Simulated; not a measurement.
Input:

CdTe:
```xyz
6
Lattice="4.5699 0.0000 0.0000 -2.2849 3.9576 0.0000 0.0000 0.0000 10.4202" Properties=species:S:1:pos:R:3 pbc="T T T"
Cd    -1.1413     1.9768     6.9468
Cd     1.1436     1.9808     0.0000
Cd     2.2826     0.0000     3.4734
Te    -1.1420     1.9780     1.7367
Te     1.1429     1.9796     5.2101
Te     2.2840     0.0000     8.6835
```

This is the HSE06-relaxed structure.

Problem. All from the unnamed program at the HSE06 level (PAW), unless another level is named. Estimate the band gap.

Solution. 0.87 eV (indirect).

Problem. And the smallest direct gap on the standard path?

Solution. 0.94 eV.

Problem. Give the valence-band maximum.

Solution. at A.

Problem. Next, the conduction-band minimum?

Solution. at Γ.

Space group P6_422. The first step of the workflow began from a Materials Project structure, measured or hypothetical; the Crystallography Open Database copy checked does not list it. It is not the phase usual at ambient conditions (space group No. 216). Symmetry was held in the HSE06 relaxation; whether a distortion lowers the energy is not shown. The hybrid was solved on a coarse mesh, the path and, where they were found, the r²SCAN edge points; its band edges are the extreme levels among these. Point labels and valley counts follow the cell and symmetry of the run, lower than the named group. Scalar-relativistic: spin–orbit coupling is off unless named, which matters more the heavier the elements.

Potentials: the later of the program's two PAW sets.
